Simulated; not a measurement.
SrGa₂H₂ in space group P-3m1 (No. 164; Ga on 2d, H on 2d, Sr on 1a), PBE (plane waves, PAW), all energies at zero smearing, with the estimated change up to a 700 eV cutoff added, with one set of potentials and settings (totals compare only within such a set). Cell of 5 atoms (2 Ga, 2 H, 1 Sr): -11144.082 eV.

| element | reference phase | E (eV/atom) |
|---|---|---|
| Ga | Cmce, 4 atoms in the cell | -3783.0209 |
| H | Cmce, 4 atoms in the cell | -15.8838 |
| Sr | C2/m, 3 atoms in the cell | -3544.2201 |

Formation energy per atom, worked out: (-11144.082 − 2×(-3783.0209) − 2×(-15.8838) − 1×(-3544.2201))/5 = -0.410 eV/atom (-40 kJ per mol of atoms), at 0 K, without zero-point energy or fitted corrections.

The workflow started from an entry of the Crystallography Open Database (COD). Whether it is the stable phase at ambient conditions was not checked. The cell was relaxed with PBE under the symmetry of its start; its stability against distortions is not shown here. The references are the lowest solids computed at this level, not always the standard phases (solids in place of the gases).

Potentials: the later of the program's two PAW sets.
